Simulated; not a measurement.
# What DFT gives for GeH

```
CELL_PARAMETERS angstrom
0.00000 2.36397 2.36397
2.36397 0.00000 2.36397
2.36397 2.36397 0.00000
ATOMIC_POSITIONS crystal
Ge 0.25000 0.25000 0.25000
H 0.00000 0.00000 0.00000
```

Single point with PBE, no spin polarisation. Cutoff 420 eV, PAW datasets, 12×12×12 Γ-centred k mesh, fermi-dirac filling (width 0.0189 eV).

Question: How is the charge shared?

Answer: Bader charges in e: Ge +0.32, H -0.32. In the mean Ge gives up most and H takes most.

Question: Is there a gap?

Answer: It is a metal, with about 0.62 states/eV a cell as the mean within 0.25 eV of the Fermi level, mostly Ge p (75 %).

Question: Is it stable against the elements?

Answer: 0.67 eV an atom against the elements' usual phases (free molecules for gases, crystals otherwise, with no correction for O₂ or N₂), so at this geometry it isn't bound against them. Relaxing would lower it.

Question: What do density and ELF say about some of the short contacts?

Answer: Ge–H at 2.05 Å: least valence density 0.33 e/Å³ and ELF 0.50 there. Both are smooth PAW fields, read partly inside the augmentation spheres.

Origin: a known structure type with other elements, at an estimated volume, so it need not be a known compound.

The run behind this (2 atoms in its input) took 14 s (wall time) on one thread (processor not recorded). The program was a development build.
